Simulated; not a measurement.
Unnamed-code input:

Unnamed-code input:
```yaml
crystal:
  lattice:
    - [0.0, 2.1464253035, 2.1464253035]
    - [2.1464253035, 0.0, 2.1464253035]
    - [2.1464253035, 2.1464253035, 0.0]
  atoms:
    - { symbol: Ti, position: [0.5, 0.5, 0.5] }
    - { symbol: C, position: [0.0, 0.0, 0.0] }
kpoints:
  mp_grid: { grid: [34, 34, 34] }
hamiltonian:
  xc: pbesol
  pseudopotentials: { paw: { folder: ./paw }, kind: paw }
scf:
  occupations: { method: fermi_dirac, width: 0.1 }
elastic: { mode: relaxed_ion, stencil: two_point, amplitude: 0.005, f_tol: 0.0005 }
```

Output (shortened):

```
Pseudopotentials: kind: paw
Pseudopotential: Ti, paw, valence charge 12
Pseudopotential: C, paw, valence charge 4
Functional definition: PBEsol
Crystal: 2 atoms, lattice volume = 19.778 Å³
Basis set: ecut = 420 eV, 387 PW (Γ), exchange–correlation on 48×48×48 points (8 copies of the dense FFT grid, shifted against one another)
Bands: 12, of which v1, the nominal top of the filled ones, is band 8 counted from 1 (7 counted from 0)
Symmetry: 48 space group operations
Space group: Fm-3m (ITA 225), of the structure as read, at distance tolerance 2.7e-5 Å
k-points: 1059 of 39304
PAW frozen core: Ti, regenerated for the run's functional, and the local potential with it
PAW frozen core: C, regenerated for the run's functional, and the local potential with it
Initial density: superposition of atomic densities (chi_scale 0.1, normalization cell, long waves kept (reshape's long-wave potential 0.00 eV rms))
Initial wavefunctions: pseudopotential atomic-orbital guess
Eigensolver: davidson
Functional: x = pbesol(κ = 0.804, μ = 0.12345679012345678), c = pbesol(β = 0.046)
all-band conjugate gradients solve this SCF's bands
SCF 1 converged in 10 iterations: F = -2722.430145 eV  dr2 = 6.23e-16
density extrapolation: transplant  |δρ|_rms = 4.509e-2 e/Å³  SAD shift = 7.447e-3 e/Å³
Crystal: 2 atoms, lattice volume = 19.679 Å³
Basis set: ecut = 420 eV, 379 PW (Γ), exchange–correlation on 48×48×48 points (8 copies of the dense FFT grid, shifted against one another)
Symmetry: 16 space group operations
k-points: 2844 of 39304
Initial density: handed on by an earlier stage of this run
Initial wavefunctions: those handed on with the density
SCF 2 converged in 7 iterations: F = -2722.429252 eV  dr2 = 2.98e-14
density extrapolation: first-order (α = -2.000)  |δρ|_rms = 4.509e-2 e/Å³  SAD shift = 7.383e-3 e/Å³
Crystal: 2 atoms, lattice volume = 19.877 Å³
SCF 3 converged in 6 iterations: F = -2722.429323 eV  dr2 = 1.41e-16
density extrapolation: transplant  |δρ|_rms = 4.509e-2 e/Å³  SAD shift = 3.868e-3 e/Å³
Crystal: 2 atoms, lattice volume = 19.778 Å³
Symmetry: 8 space group operations
k-points: 5373 of 39304
SCF 4 converged in 6 iterations: F = -2722.429878 eV  dr2 = 6.17e-14
density extrapolation: first-order (α = -2.000)  |δρ|_rms = 4.509e-2 e/Å³  SAD shift = 3.868e-3 e/Å³
Crystal: 2 atoms, lattice volume = 19.778 Å³
SCF 5 converged in 5 iterations: F = -2722.429878 eV  dr2 = 6.17e-14
SCF converged after 10 iterations
Free energy (F): -2722.430145 eV
Harris-Foulkes:  -2722.430145 eV  (|F-HF|=9.09e-13)
Internal energy: -2722.420100 eV  (E = F + TS)
E sigma→0 (E₀):  -2722.425123 eV
Entropy (-TS):   -0.010045 eV (-5.022 meV/atom)
Fermi energy:    14.973459 eV
--- Per-component energies (eV) ---
  E_band       = -104.817166
  E_kinetic    = 367.211211
  E_local      = -813.374971  (includes V_loc(G=0)·N_el)
  E_nonlocal   = 84.513391
  E_hartree    = 320.802639
  E_xc         = -163.754074
  E_vxc        = -205.217311  (∫ρ·V_xc dr)
  E_paw        = -1112.191176  (= ΣΔE_a)
  E_vpaw       = -179.554702  (= ΣTr[D̂ρ^β])
  E_aug_tail   = -0.000063  (compensation charges beyond the density's cutoff)
  E_ewald      = -1405.787541
  E_core_change = 0.160485  (= ΣΔE_core)
  E_smearing   = -0.010045  (= −TS)
  E_closure    = 0.000000  (closes the sum)
  Σ components = -2722.430145   (vs F -2722.430145, Δ=0.00e0)
--- Forces (eV/Å), atoms counted from 1 ---
  atom   1  Ti     0.00000000     0.00000000     0.00000000
  atom   2  C      0.00000000     0.00000000     0.00000000
  max |Σ_I F_I| component: 0.0 eV/Å
--- Stress (GPa, compression-positive) ---
        0.031661       0.000000       0.000000
        0.000000       0.031661       0.000000
        0.000000       0.000000       0.031661
  P = ⅓ Tr σ = 0.0317 GPa (0.317 kbar)
  The stress holds the Pulay correction. Without it, at fixed plane waves, as pw.x and ABINIT print it: P = -0.1859 GPa
  The stress includes an estimate of the error left by incomplete SCF convergence (largest component 0.0000 GPa).
--- Band table (eV; the first three rows and the last of 1059) ---
  k-point 0: bands = ["-41.2311", "-17.3586", "-17.3586", "-17.3586", "2.4840", "15.6551", "15.6551", "15.6551", "16.7174", "16.7174", "16.7174", "16.7744"]
  k-point 1: bands = ["-41.2304", "-17.3636", "-17.3590", "-17.3590", "2.5046", "15.5384", "15.6331", "15.6331", "16.3201", "16.3201", "16.7878", "17.2240"]
  k-point 2: bands = ["-41.2282", "-17.3784", "-17.3604", "-17.3604", "2.5659", "15.2500", "15.4928", "15.4928", "16.0500", "16.0500", "16.9403", "17.7245"]
  k-point 1058: bands = ["-41.1173", "-17.7159", "-17.6878", "-17.5573", "5.4355", "11.7124", "11.8134", "12.2245", "17.7121", "18.0076", "18.6545", "20.2947"]
  band table: 12 of 12 bands, residual norms ≤ 1.0e-3 eV
--- Elastic constants: 2 strain directions × 2 members + reference (group order 48) ---
  dense FFT box of the reference and of every strained cell: 24×24×24
  strains applied: 11, 23; error gains: componentwise 1.00 (the most a stress slope's error grows in a printed constant), spectral 1.73 (1 for all six strains …
  C = ∂σ_k/∂η_j (tension-positive GPa; Voigt order 11 22 33 23 13 12):
       555.390    123.675    123.675      0.000      0.000      0.000
       123.675    555.390    123.675      0.000      0.000      0.000
       123.675    123.675    555.390      0.000      0.000      0.000
         0.000      0.000      0.000    173.166      0.000      0.000
         0.000      0.000      0.000      0.000    173.166      0.000
         0.000      0.000      0.000      0.000      0.000    173.166
  reference stress σ⁰ (GPa):     -0.032     -0.032     -0.032      0.000      0.000      0.000
  moduli (Voigt/Reuss/Hill, GPa): K = 267.58/267.58/267.58   G = 190.24/188.04/189.14   E = 459.22   ν = 0.214
  mechanically stable: yes (min eigenvalue of sym C = 173.17 GPa)
  strain η (Voigt 11):  stress-route row diagonal C_11 = 555.39 GPa, energy-path curvature d²(F+E_count+ΔE)/dδ²/Ω₀ = 555.30 GPa
         δ    σ_11 (GPa)             F (eV)   n_scf  n_hpsi   n_pw
    -5.000e-3      -2.8858       -2722.4292522       7  616980    394   relax 0 steps, max|allowed force component| 0.0 eV/Å
     5.000e-3       2.6681       -2722.4293226       6  529914    397   relax 0 steps, max|allowed force component| 0.0 eV/Å
  strain η (Voigt 23):  stress-route row diagonal C_44 = 173.17 GPa, energy-path curvature d²(F+E_count+ΔE)/dδ²/Ω₀ = 173.18 GPa
         δ    σ_23 (GPa)             F (eV)   n_scf  n_hpsi   n_pw
    -5.000e-3      -0.8658       -2722.4298780       6  1034746    397   relax 0 steps, max|allowed force component| 0.0 eV/Å
     5.000e-3       0.8658       -2722.4298780       5  903301    397   relax 0 steps, max|allowed force component| 0.0 eV/Å
```

Cost: roughly 4 core-minutes on shared cores.

The cell was relaxed with PBEsol under the symmetry of its start; of distortions, only those at the zone centre were tested. The run is not spin-polarised. As this level gives no gap, shear constants depend on the k-mesh and smearing (Fermi–Dirac, 0.1 eV here).

Potentials: the earlier of the program's two PAW sets. The files were generated under PBE; for other functionals the program regenerates the frozen cores, and for LDA and PBEsol the local potential too.

The unnamed code is a plane-wave DFT program.
